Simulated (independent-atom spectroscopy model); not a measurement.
Simulated without chemical shifts from Dirac-Slater cross sections, dipole angular factors and TPP-2M paths; analyser transmission is flat. The TPP-2M gap parameter is set to 0, which shortens the paths if the solid is an insulator. Listed are full shells bound by more than 14 eV, with kinetic energy above 150 eV and area above 1 % of the strongest (a doublet is listed only if both partners pass the cuts on binding and kinetic energy, and then whole if its stronger partner passes 1 %); Auger lines and the 2s levels of N, O and F are left out, and shallow levels are bands in real solids. Conditions: photon energy 1486.7 eV, 45° between source and analyser; density 4.578 g/cm³.

Q: Every element of the compound shows at least one peak. Which elements are present, and in what ratio?

```tsv
binding energy (eV)	relative intensity
27.1	15.9
28.5	8.3
50.6	7.9
72.6	26.8
117.8	31.5
178.8	94.0
181.1	64.4
329.8	100.0
343.5	51.1
430.3	36.5
```

In this model the signal per atom, relative to the largest, is 1.00 for the peak at 329.8, 0.158 for the peak at 117.8.

A: ZrAl₂. Assignments: 27.1 Zr 4p3/2, 28.5 Zr 4p1/2, 50.6 Zr 4s, 72.6 Al 2p, 117.8 Al 2s, 178.8 Zr 3d5/2, 181.1 Zr 3d3/2, 329.8 Zr 3p3/2, 343.5 Zr 3p1/2, 430.3 Zr 3s. Intensity over signal per atom gives Zr 100.0/1.00 ≈ 100, Al 31.5/0.158 ≈ 200, in the ratio 1 : 2.
